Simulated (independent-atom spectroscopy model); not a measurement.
Calculated: angle-resolved photoelectron peak ratio of a uniform film on a substrate, with effective attenuation lengths from TPP-2M inelastic mean free paths (nominal band gaps) corrected for elastic scattering by the single-scattering albedo, Dirac-Hartree-Slater cross sections, magic-angle geometry in the dipole approximation. Angles are from the surface normal. Film WSe₂ (8.5 g/cm³) on SiO₂ (2.2 g/cm³), photon energy 1253.6 eV, peaks W 4d5/2 (film) and O 1s (substrate).

Attenuation lengths: 1.50 nm for the film peak in the film, 1.15 nm for the substrate peak in the film and 2.05 nm in the substrate.

Q: The model is R = R∞·[1 − exp(−d/(L_f cos θ))]/exp(−d/(L_s cos θ)), with L_f and L_s the lengths of the film and substrate peaks in the film, and R∞ = 0.7021 the ratio of the two bulk signals. How thick is the film?

| emission angle (°) | film/substrate ratio |
| --- | --- |
| 0 | 4.97 |
| 10 | 5.17 |
| 20 | 5.85 |
| 30 | 7.32 |
| 40 | 10.5 |
| 45 | 13.6 |
| 50 | 18.9 |
| 55 | 29.0 |

A: d = 2.5 nm. At normal emission 1 − exp(−d/L_f) = 0.811 and exp(−d/L_s) = 0.115, which gives R ≈ 4.97.
